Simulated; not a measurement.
B2O3 in space group P3_121 (No. 152; B on 6c, O on 6c, O on 3a) at seven volumes, LDA (plane waves, PAW), shape and atoms relaxed at each. One row is withheld.

```tsv
V (Å³/atom)	P (GPa)	gap on the k-mesh (eV)
7.784	6.36	6.46
8.041	3.87	6.45
8.298	1.72	6.43
8.554	-0.01	6.39
8.811	-1.37	6.34
9.067	-2.39	6.29
9.324	?	?
```

Question: Fit the shown pressures and predict the withheld one.

Answer: P = (3/2)B₀(x^(7/2) − x^(5/2))[1 + (3/4)(B′ − 4)(x − 1)] with x = (V₀/V)^(2/3). Least squares on the six rows gives V₀ = 8.559 Å³/atom, B₀ = 50.3 GPa, B′ = 6.19. At V = 9.324, x = 0.9445 and P = -3.30 GPa. The run itself gave -3.13 GPa.

Question: Do the same for the gap.

Answer: A parabola in y = ln(V/V₀) gives E_g = 6.39 + (-1.4)y + (-7)y² eV; at y = 0.0856 that is 6.22 eV. The run gave 6.24 eV.

The first step of the workflow began from a Materials Project structure, measured or hypothetical; the Crystallography Open Database files this formula in space group No. 152, but the cells were not matched. Its standing as an ambient phase is unchecked. The cell was relaxed with LDA under the symmetry of its start; phonons on a q-mesh show no instability.

Potentials: the later of the program's two PAW sets.
